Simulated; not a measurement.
GeTe:
```
CELL_PARAMETERS angstrom
      0.00000     3.00770     3.00770
      3.00770     0.00000     3.00770
      3.00770     3.00770     0.00000
ATOMIC_POSITIONS crystal
  Ge 0.00000 0.00000 0.00000
  Te 0.50000 0.50000 0.50000
```

Relaxed with PBE.

Give the Bader charges and basin volumes of the independent atoms, plane-wave PAW PBE.



```
atom  Bader charge (e)  Bader volume (Å³)
----  ----------------  -----------------
Ge1              +0.42               20.9
Te2              -0.42               33.5
```

Space group Fm-3m (rock salt). This is a known high-temperature phase of the composition, computed here at zero pressure and temperature. The cell was relaxed with PBE under the symmetry of its start. At this level the phase is dynamically unstable (imaginary phonons). Spin–orbit coupling is left out wherever it is not named.

Potentials: the later of the program's two PAW sets.
